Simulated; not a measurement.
Rb2TeBr6 (space group I4/m)

```cif
data_Br6Rb2Te
_chemical_formula_sum 'Rb2 Te1 Br6'
_space_group_name_H-M_alt 'P 1'
_space_group_IT_number 1
_cell_length_a 7.63328
_cell_length_b 7.63328
_cell_length_c 7.63328
_cell_angle_alpha 121.189
_cell_angle_beta 121.189
_cell_angle_gamma 87.953
loop_
_space_group_symop_operation_xyz
  'x, y, z'
loop_
_atom_site_label
_atom_site_type_symbol
_atom_site_fract_x
_atom_site_fract_y
_atom_site_fract_z
_atom_site_occupancy
Rb1 Rb 0.75000 0.25000 0.50000 1
Rb2 Rb 0.25000 0.75000 0.50000 1
Te1 Te 0.00000 0.00000 0.00000 1
Br1 Br 0.28877 0.78359 0.07236 1
Br2 Br 0.71123 0.21641 0.92764 1
Br3 Br 0.78359 0.71123 0.49482 1
Br4 Br 0.21641 0.28877 0.50518 1
Br5 Br 0.24670 0.24670 0.00000 1
Br6 Br 0.75330 0.75330 0.00000 1
```

The volume is varied about the relaxed value V₀ at fixed cell shape. The atoms relax within the cell's symmetry.

Computed with PBEsol (plane waves to 420 eV, PAW, scalar-relativistic). k mesh 6×6×6 (Γ-centred), Fermi-Dirac smearing 0.05 eV. Energies are smeared free energies. Compression counts positive. Rb2TeBr6 was relaxed with its symmetry unable to fall. Spin-orbit coupling is left out, though Te is heavy. This structure of Rb2TeBr6 comes from the Materials Project and wasn't matched to a measured cell, so whether it has been observed is unchecked. The zero of ΔE is the relaxed starting cell.

Q: Predict the ΔE (kJ/mol of atoms) and P (GPa) at V/V₀ = 0.840, 0.880, 0.920, 0.960, 1.040, 1.080, 1.120, 1.160.

A: 
```tsv
V/V₀	ΔE (kJ/mol of atoms)	P (GPa)
0.840	5.26	4.04
0.880	2.59	2.51
0.920	1.01	1.38
0.960	0.22	0.57
1.040	0.17	-0.39
1.080	0.60	-0.64
1.120	1.20	-0.80
1.160	1.90	-0.88
```

(A scan under strain: stresses follow from slopes of the energy per volume, elastic moduli from its curvatures.)
